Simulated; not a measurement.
# CmPt in the CsCl-type structure

Computed with an electronic-structure code (plane waves, PAW, 500 eV cutoff): r²SCAN, scalar-relativistic, collinear spin, Γ-centred 10×10×10 mesh, 0.05 eV Gaussian smearing. The datasets are the program's generated set soft_2.

```
Cm Pt
1.0
     3.54295    0.00000    0.00000
     0.00000    3.54295    0.00000
     0.00000    0.00000    3.54295
Cm Pt
1 1
Direct
  0.00000 0.00000 0.00000
  0.50000 0.50000 0.50000
```

This is a trial structure made by placing the elements on a prototype's sites, so it needn't be the stable form.

The geometry is fixed. Moments are started on Cm in several ways. q is the propagation vector of an order in a doubled cell, in units of this cell's reciprocal vectors; doubled cells take an equivalent mesh or are counted from a ferromagnetic run in the same cell, unless said otherwise. Energies count from the first row, the state in which the cell was relaxed.

The starts:
- ferromagnetic
- no spin polarisation
- antiparallel, q = (0, 0, 1/2)
- antiparallel, q = (0, 1/2, 1/2)
- antiparallel, q = (1/2, 1/2, 1/2)

Which start ends lowest?

Lowest, alike within 0.5 meV/atom: ferromagnetic; antiparallel, q = (0, 1/2, 1/2).

| start | largest typed moment (μB) | ΔE (meV/atom) | gap on the mesh (eV) | P (GPa) | final spin moments (μB) |
| --- | --- | --- | --- | --- | --- |
| ferromagnetic | 7.57 | 0.0 | metal | 0.0 | Cm 6.88 |
| no spin polarisation | 0.00 | 2766.7 | metal | -5.4 | none |
| antiparallel, q = (0, 0, 1/2) | 7.00 | 10.3 | metal | -0.3 | Cm 6.81, -6.81 |
| antiparallel, q = (0, 1/2, 1/2) | 7.00 | 0.3 | metal | -0.2 | Cm 6.86, -6.86 |
| antiparallel, q = (1/2, 1/2, 1/2) | 7.00 | 13.6 | metal | -0.1 | Cm 6.82, -6.82 |

The program noted a lower state or an instability beside: antiparallel, q = (0, 0, 1/2); antiparallel, q = (1/2, 1/2, 1/2). The lower rows of the table may be what it saw.

The row without spin polarisation prices the pairing of the open shell's electrons, not a magnetic ordering energy.

Only orders that fit these small cells were tried, so the real crystal's order may be another.

Without a U the 5f levels of Cm lie too near the Fermi level, so their share of the states there, and what hangs on it, is overstated. Spin–orbit coupling, which matters for such heavy elements, is left out. The run wasn't fully tested for a lower electronic state. Site moments are of spin, integrated over atomic spheres.

Time and hardware: 7 of the runs behind this (inputs of 2 to 4 atoms) took 21 to 66 s of wall time each (median 43 s), on 2 threads (processor not recorded). The program was a development build.
